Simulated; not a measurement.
Polymorphs of AlPd, each relaxed with r²SCAN (plane waves, PAW):

A: CsCl type (Pm-3m), a = b = c = 3.0518 Å, α = β = γ = 90.00°

B: Cmcm, a = 2.7955 Å, b = 10.0384 Å, c = 4.2154 Å, α = β = γ = 90.00°

C: P2_13, a = b = c = 4.8659 Å, α = β = γ = 90.00°

D: rock salt (Fm-3m), a = 5.0895 Å, b = 5.0895 Å, c = 5.0895 Å, α = 90.00°, β = 90.00°, γ = 90.00°

**Question.** Order them by energy per atom at 0 K (lowest first) at the level r²SCAN.

**Answer.** C (+0 meV/atom), A (+34 meV/atom), B (+208 meV/atom), D (+554 meV/atom)

Built on a structure type that need not be the filed one of that space group: A. Typed or built starts, not in the databases checked: B; D. Standing as an ambient phase not checked: A; C. Perhaps ordered models of mixed-site phases: C. Unstable at this level: D. All cells were relaxed under the symmetry of their starts (and spin orders); stability against distortions was not tested throughout. Named crystals with no word on spin ran without spin polarisation. Spin–orbit coupling is left out wherever it is not named.

Energies hold the estimated change up to a 700 eV cutoff; steps of a few meV lie near the error of the meshes.

Potentials: the earlier of the program's two PAW sets. The files were generated under PBE; for other functionals the program regenerates the frozen cores, and for LDA and PBEsol the local potential too.
